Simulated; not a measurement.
Nb₂NO₂:
```xyz
5
Lattice="2.9754 0.0000 0.0000 -1.4877 2.5767 0.0000 0.0000 0.0000 36.0000" Properties=species:S:1:pos:R:3 pbc="T T F"
O      0.0000     0.0000    15.4743
Nb     1.4877     0.8589    16.6109
N      0.0000     0.0000    18.0000
Nb     0.0000     1.7178    19.3891
O      0.0000     0.0000    20.5257
```
Free-standing layer in the xy plane with vacuum along z and no interaction between images.

Relaxed with r²SCAN+D4.

Problem. All from plane-wave PAW r²SCAN+D4, unless another level is named. Give the electronic character.

Solution. metallic.

Problem. And the gap with spin–orbit coupling?

Solution. none.

Problem. What about the work function?

Solution. 6.59 eV.

Space group P-3m1 (M2XT2 MXene (hcp sites)-type). The layer was typed in or built on a layer type; whether it exists free-standing was not checked. The cell was relaxed with r²SCAN+D4 under the symmetry of its start; whether a distortion lowers the energy is not shown. The workflow began spin-polarised and lost its moments. Scalar-relativistic: spin–orbit coupling is off unless named, which matters more the heavier the elements.

Potentials: the later of the program's two PAW sets.
